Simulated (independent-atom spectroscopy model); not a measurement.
Angle-resolved photoemission from 6.4 nm La on Si

Calculated: angle-resolved photoelectron peak ratio of a uniform film on a substrate, with effective attenuation lengths from TPP-2M inelastic mean free paths (nominal band gaps) corrected for elastic scattering by the single-scattering albedo, Dirac-Hartree-Slater cross sections, magic-angle geometry in the dipole approximation. Angles are from the surface normal. Film La (5.85 g/cm³) on Si (2.33 g/cm³), photon energy 5414.7 eV, peaks La 3p3/2 (film) and Si 1s (substrate).

Attenuation lengths: 5.89 nm for the film peak in the film, 5.02 nm for the substrate peak in the film and 6.42 nm in the substrate.

The ratio is R = R∞·[1 − exp(−d/(L_f cos θ))]/exp(−d/(L_s cos θ)), with L_f and L_s the first two lengths and R∞ = 0.7069 the ratio of the bulk signals, which holds the third.

```tsv
emission angle (°)	film/substrate ratio
0	1.68
10	1.73
20	1.88
30	2.21
40	2.84
45	3.37
50	4.20
55	5.56
```
